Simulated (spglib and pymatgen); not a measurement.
Space group Fm-3m (No. 225); a = 7.350 Å, b = 7.350 Å, c = 7.350 Å, α = 90.00°, β = 90.00°, γ = 90.00°

```tsv
atom	site	symmetry	x	y	z
Sm	4a	m-3m	0.0000	0.0000	0.0000
Mg	4b	m-3m	0.5000	0.5000	0.5000
Mg	8c	-43m	0.2500	0.2500	0.2500
```

Task: Expand the sites to the full conventional cell.

Result: 16 atoms, in fractional coordinates:

| atom | x | y | z |
|---|---|---|---|
| Sm | 0.0000 | 0.0000 | 0.0000 |
| Sm | 0.0000 | 0.5000 | 0.5000 |
| Sm | 0.5000 | 0.0000 | 0.5000 |
| Sm | 0.5000 | 0.5000 | 0.0000 |
| Mg | 0.0000 | 0.0000 | 0.5000 |
| Mg | 0.0000 | 0.5000 | 0.0000 |
| Mg | 0.5000 | 0.0000 | 0.0000 |
| Mg | 0.5000 | 0.5000 | 0.5000 |
| Mg | 0.2500 | 0.2500 | 0.2500 |
| Mg | 0.2500 | 0.2500 | 0.7500 |
| Mg | 0.2500 | 0.7500 | 0.2500 |
| Mg | 0.2500 | 0.7500 | 0.7500 |
| Mg | 0.7500 | 0.2500 | 0.2500 |
| Mg | 0.7500 | 0.2500 | 0.7500 |
| Mg | 0.7500 | 0.7500 | 0.2500 |
| Mg | 0.7500 | 0.7500 | 0.7500 |

The structure is the DFT-relaxed one (GGA, GGA+U or r2SCAN) of Materials Project entry mp-30779. Analysis: spglib and pymatgen, 0.01 Å.
